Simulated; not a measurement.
Data:

MgTe:
Space group P6₃/mmc (No. 194); a = b = 4.2323 Å, c = 6.8819 Å, α = β = 90.00°, γ = 120.00°

```tsv
atom	site	symmetry	x	y	z
Mg	2a	-3m.	0.0000	0.0000	0.0000
Te	2c	-6m2	0.3333	0.6667	0.2500
```

This is the PBE-relaxed structure.

Question: All from PBE (plane waves, PAW), unless another level is named. Predict the electron effective mass.

Answer: 0.23, 0.32, 0.32 mₑ (principal values).

Question: Next, the smallest direct gap on the standard path?

Answer: 1.79 eV.

Question: Give the band gap.

Answer: 0.84 eV (indirect).

Question: Predict the weight of the conduction-edge state by species (Voronoi cells).

Answer: Mg 79 %, Te 21 %.

Space group P6_3/mmc (NiAs type). A made-up cell: these elements were put on the sites of a structure type; the Crystallography Open Database copy checked does not list it. COD files the formula under space group No. 186, so this cell is another polymorph or a model. Whether it is the stable phase at ambient conditions was not checked. Symmetry was held in the PBE relaxation; whether a distortion lowers the energy is not shown. Spin–orbit coupling is left out wherever it is not named.

Potentials: the later of the program's two PAW sets.
